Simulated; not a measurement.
Se:
```yaml
crystal:
  lattice:
    - [1.97438, 1.13991, 1.56813]
    - [-1.97438, 1.13991, 1.56813]
    - [0.00000, -2.27982, 1.56813]
  atoms:
    - { symbol: Se, position: [0.50000, 0.50000, 0.50000] }
```

Relaxed with LDA. Special points in fractions of this cell's reciprocal vectors: Γ (0.000, 0.000, 0.000); L (0.500, 0.000, 0.000); T (0.500, -0.500, 0.500); P0 (0.482, -0.518, 0.482); P2 (0.482, 0.482, 0.482); F (0.500, -0.500, 0.000).

**Question.** List the band energies nearest the Fermi level at these points for LDA in a plane-wave PAW code.

**Answer.** In eV from the Fermi level; about four levels below and three above (degenerate sets whole), none deeper than 8.9 eV; … stands for higher levels left out; points with the same levels are listed once.

```
k               below            above
--  -----------------  ---------------
Γ                   –   1.41 1.56 1.56
L               -7.50  3.03 3.12 10.14
T   -3.62 -3.62 -3.31                …
P0  -3.62 -3.62 -3.30                …
F         -5.49 -5.27      2.52 4.49 …
```

Space group R-3m. The start of the workflow was typed in or built on a structure type; the Crystallography Open Database copy checked does not list it. It is not the phase usual at ambient conditions (space group No. 152). The cell is a slightly distorted simple cubic one (within 0.15 Å of space group Pm-3m), and its stress is relaxed to nearly zero along every axis. Symmetry was held in the LDA relaxation; whether a distortion lowers the energy is not shown. The volume moved by -22 % from the start of the relaxation. Spin–orbit coupling is left out wherever it is not named.

Potentials: the earlier of the program's two PAW sets. The files were generated under PBE; for other functionals the program regenerates the frozen cores, and for LDA and PBEsol the local potential too.
